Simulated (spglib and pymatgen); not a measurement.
## HgTe in P3₁21

Space group P3₁21 (No. 152); a = 4.6554 Å, b = 4.6554 Å, c = 10.4232 Å, α = 90.00°, β = 90.00°, γ = 120.00°

```
atom  site  symmetry       x       y       z
----  ----  --------  ------  ------  ------
Hg      3a       .2.  0.3161  0.3161  0.0000
Te      3b       .2.  0.4856  0.4856  0.5000
```

Problem. Expand the sites to the full conventional cell.

Solution. 6 atoms, in fractional coordinates:

| atom | x | y | z |
|---|---|---|---|
| Hg | 0.0000 | 0.6839 | 0.6667 |
| Hg | 0.3161 | 0.3161 | 0.0000 |
| Hg | 0.6839 | 0.0000 | 0.3333 |
| Te | 0.0000 | 0.5144 | 0.1667 |
| Te | 0.4856 | 0.4856 | 0.5000 |
| Te | 0.5144 | 0.0000 | 0.8333 |

Coordinates from mp-358 of the Materials Project (computed, not measured). Worked out with spglib and pymatgen to 0.01 Å.
